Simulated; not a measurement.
An input:

Input:
```yaml
crystal:
  lattice:
    - [3.8862513168, 0.0, 0.0]
    - [0.0, 3.8862513168, 0.0]
    - [0.0, 0.0, 7.702280128]
  atoms:
    - { symbol: Ta, position: [0.0, 0.5, 0.7099413981] }
    - { symbol: Ta, position: [0.5, 0.0, 0.2900586019] }
    - { symbol: Sn, position: [0.0, 0.0, 0.0] }
    - { symbol: Sn, position: [0.5, 0.5, 0.0] }
    - { symbol: S, position: [0.5, 0.0, 0.6201264516] }
    - { symbol: S, position: [0.0, 0.5, 0.3798735484] }
kpoints:
  mp_grid: { grid: [11, 11, 6] }
basis: { xc_grid: 2 }
hamiltonian:
  xc: pbe
  pseudopotentials: { paw: { folder: ./paw }, kind: paw }
scf:
  occupations: { method: gaussian, width: 0.05 }
relax:
  f_tol: 0.01
  max_steps: 60
  cell: { stress_tol: 0.015 }
output: { eigenvalues: true }
```

### Question
How many symmetry operations and irreducible k-points will the run report?

### Answer
16 operations, 84 of 726 k-points.

### Question
With a cutoff of 420 eV, how many plane waves at Γ?

### Answer
2297.

It took about 3 core-minutes (a rough figure) on shared server cores.

Space group P4/nmm. The start of the workflow was typed in or built on a structure type; neither database checked (COD, Materials Project) lists it. Its standing as an ambient phase is unchecked. Symmetry was held in the PBE relaxation; whether a distortion lowers the energy is not shown. The run is not spin-polarised. Spin–orbit coupling is left out wherever it is not named.

Potentials: the earlier of the program's two PAW sets.

The program is a plane-wave DFT code.
